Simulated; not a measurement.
NiO: collinear spin orders tried at one geometry (relaxed with r²SCAN), each a single point on a coarse k-mesh and not all checked for lower states; spin gives the starting moment in μB.

A:
```yaml
crystal:
  lattice:
    - [1.48091, 0.85500, 4.83662]
    - [-1.48091, 0.85500, 4.83662]
    - [0.00000, -1.71000, 4.83662]
  atoms:
    - { symbol: O, position: [0.00000, 0.00000, 0.00000], spin: 0.4 }
    - { symbol: Ni, position: [0.75000, 0.75000, 0.75000], spin: 1.6 }
    - { symbol: O, position: [0.50000, 0.50000, 0.50000], spin: -0.4 }
    - { symbol: Ni, position: [0.25000, 0.25000, 0.25000], spin: -1.6 }
```

B:
```yaml
crystal:
  lattice:
    - [0.00000, 2.09432, 2.09432]
    - [2.09432, 0.00000, 2.09432]
    - [2.09432, 2.09432, 0.00000]
  atoms:
    - { symbol: O, position: [0.00000, 0.00000, 0.00000], spin: 0.4 }
    - { symbol: Ni, position: [0.50000, 0.50000, 0.50000], spin: 1.6 }
```

C:
```yaml
crystal:
  lattice:
    - [2.96181, 0.00000, 0.00000]
    - [0.00000, 2.96181, 0.00000]
    - [0.00000, 0.00000, 4.18864]
  atoms:
    - { symbol: O, position: [0.00000, 0.00000, 0.00000], spin: 0.4 }
    - { symbol: Ni, position: [0.00000, 0.00000, 0.50000], spin: 1.6 }
    - { symbol: O, position: [0.50000, 0.50000, 0.50000], spin: -0.4 }
    - { symbol: Ni, position: [0.50000, 0.50000, 0.00000], spin: -1.6 }
```

Question: Put the candidates in order of energy, lowest first, for DFT-r²SCAN with PAW potentials.

Answer: A (0 meV/atom), B (82 meV/atom), C (96 meV/atom)

Largest site moments (Löwdin): A 1.55, B 1.65, C 1.67 μB.

All three cells describe the same undistorted rock-salt structure (space group Fm-3m, spins aside). The runs shown start from the moments given; the last run of the workflow is antiferromagnetic, chosen from 3 collinear starts compared on coarse meshes (ties went to the first, and starts can fall back to one state), not a proven ground state. Textbook magnetic order: antiferromagnetic. No Hubbard U is applied.

Potentials: the later of the program's two PAW sets.
